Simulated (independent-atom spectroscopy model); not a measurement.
**CeNiC₂: microprobe k-ratios**

Material: CeNiC₂, density 7.012 g/cm³ (from a DFT-relaxed cell). k-ratios are calculated against notional pure-element standards by Monte Carlo with 8000 tracks; absorption is included, secondary fluorescence is not, and H to Be give no line. Absorption of lines under 1 keV comes from tables that are poor there, so their k-ratios are uncertain by tens of per cent; lines near an edge of the matrix are ill-defined too.

Beam 15 keV at normal incidence, take-off angle 40°.

```tsv
line	mass share (%)	k-ratio	k / mass fraction	escaping fraction	mean depth (nm)
Ce Lα	62.9	0.563	0.90	0.95	200
Ni Kα	26.3	0.278	1.06	0.95	170
C Kα	10.8	0.0591	0.55	0.18	270
```

Run: 0.89 s of CPU time on 1 thread of Intel(R) Xeon(R) Processor @ 2.60GHz (shared host), peak memory 0.87 GiB. The time includes the standards where they had not yet been cached.
